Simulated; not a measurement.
In4P: balancing the decomposition

Level of theory: DFT PBE, scalar-relativistic, plane waves, PAW. Settings: cutoff 420 eV, Γ-centred meshes spaced at most about 0.3 Å⁻¹, and about 0.25 Å⁻¹ or finer for metals (2π included), Gaussian smearing. No spin polarisation.

Formation energies are uncorrected and refer to the elements' standard structures at the same level. The references include black phosphorus.

These are static total energies at zero pressure. The reference form of P is held partly by dispersion forces, which this level lacks.

A trial structure of In4P (reached from: Hg4Pt type (Im-3m); relaxed: space group Im-3m (No. 229), a = 6.598 Å) has a formation energy of 0.221 eV/atom. At its composition the lowest mixture among the elements and 2 reference phases computed alike (others may be missing) consists of these:

| phase | source | ΔE_f (eV/atom) |
| --- | --- | --- |
| In (solid) | element | -0.002 |
| InP (F-43m) | Materials Project | -0.245 |

The lowest database cell of In (-0.002) lies slightly below the reference, hence the non-zero entry.

Question: Write the balanced decomposition and find its energy per atom, per formula unit and per mole of formula units.

Answer: Balancing In and P gives In4P → 3 In + InP. The left side holds 5 atoms, and the products take 3/5 (In) and 2/5 (InP) of them. The mixture therefore lies at 3/5 × (-0.002) + 2/5 × (-0.245) = -0.099 eV/atom. The reaction energy is -0.099 − (0.221) = -0.320 eV/atom. Times 5 atoms that is -1.600 eV per In4P, and times 96.485 it is -154 kJ per mole of In4P. Decomposition is downhill, so the trial structure is unstable against this mixture.
